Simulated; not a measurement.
Ta2C:
```yaml
crystal:
  lattice:
    - [3.12144, 0.00000, 0.00000]
    - [-1.56072, 2.70325, 0.00000]
    - [0.00000, 0.00000, 4.96238]
  atoms:
    - { symbol: Ta, position: [0.33333, 0.66667, 0.25293] }
    - { symbol: Ta, position: [0.66667, 0.33333, 0.74707] }
    - { symbol: C, position: [0.00000, 0.00000, 0.00000] }
```

Relaxed with PBE. Special points in fractions of this cell's reciprocal vectors: Γ (0.000, 0.000, 0.000); M (0.500, 0.000, 0.000); K (0.333, 0.333, 0.000); A (0.000, 0.000, 0.500); L (0.500, 0.000, 0.500); H (0.333, 0.333, 0.500).

**Question.** List the band energies nearest the Fermi level at these points for PBE (plane waves, PAW).

**Answer.** In eV from the Fermi level; about four levels below and three above (degenerate sets whole), none deeper than 8.9 eV; points with the same levels are listed once.

```
k                    below                above
-  -----------------------  -------------------
Γ  -6.76 -3.55 -3.55 -3.10       0.01 0.50 0.50
M  -3.96 -3.65 -1.82 -0.30       3.22 3.36 4.54
K  -3.84 -2.50 -1.78 -1.78       2.50 2.50 3.62
A  -1.80 -1.57 -0.27 -0.27  2.89 2.89 3.40 3.40
L  -3.54 -2.48 -1.22 -1.04       1.47 1.50 4.20
H  -4.12 -1.53 -1.17 -1.17       1.28 2.35 2.35
```

Space group P-3m1. The workflow started from a Materials Project entry (that database holds measured and hypothetical structures alike); the Crystallography Open Database files this formula in space group No. 164, but the cells were not matched. Its standing as an ambient phase is unchecked. The cell was relaxed with PBE under the symmetry of its start; whether a distortion lowers the energy is not shown. The run is not spin-polarised. Spin–orbit coupling is left out wherever it is not named.

Potentials: the later of the program's two PAW sets.
